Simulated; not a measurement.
Zr:
```
CELL_PARAMETERS angstrom
      3.18377     0.00000     0.00000
     -1.59189     2.75723     0.00000
      0.00000     0.00000     5.11859
ATOMIC_POSITIONS crystal
  Zr 0.33333 0.66667 0.75000
  Zr 0.66667 0.33333 0.25000
```

Relaxed with PBEsol. Special points in fractions of this cell's reciprocal vectors: Γ (0.000, 0.000, 0.000); M (0.500, 0.000, 0.000); K (0.333, 0.333, 0.000); A (0.000, 0.000, 0.500); L (0.500, 0.000, 0.500); H (0.333, 0.333, 0.500).

Problem. List the band energies nearest the Fermi level at these points for the unnamed program at the PBEsol level (PAW).

Solution. In eV from the Fermi level; about four levels below and three above (degenerate sets whole), none deeper than 8.9 eV; points with the same levels are listed once.

```json
[
 {"k": "Γ", "below": "-5.75 -3.16", "above": "0.86 0.86 0.92"},
 {"k": "M", "below": "-2.72 -2.58 -2.28 -0.11", "above": "0.56 0.75 1.46"},
 {"k": "K", "below": "-2.23 -1.35 -1.35 -1.14", "above": "0.23 0.23 1.81"},
 {"k": "A", "below": "-4.01 -4.01 -0.02 -0.02", "above": "0.78 0.78 0.78 0.78"},
 {"k": "L", "below": "-3.00 -3.00 -1.17 -1.17", "above": "1.76 1.76 2.29 2.29"},
 {"k": "H", "below": "-1.53 -1.53 -1.33 -1.33", "above": "0.00 0.00 2.05 2.05"}
]
```

Space group P6_3/mmc (hcp (Mg type)). The cell was relaxed with PBEsol under the symmetry of its start. The run is not spin-polarised. Spin–orbit coupling is left out wherever it is not named.

Potentials: the earlier of the program's two PAW sets. The files were generated under PBE; for other functionals the program regenerates the frozen cores, and for LDA and PBEsol the local potential too.
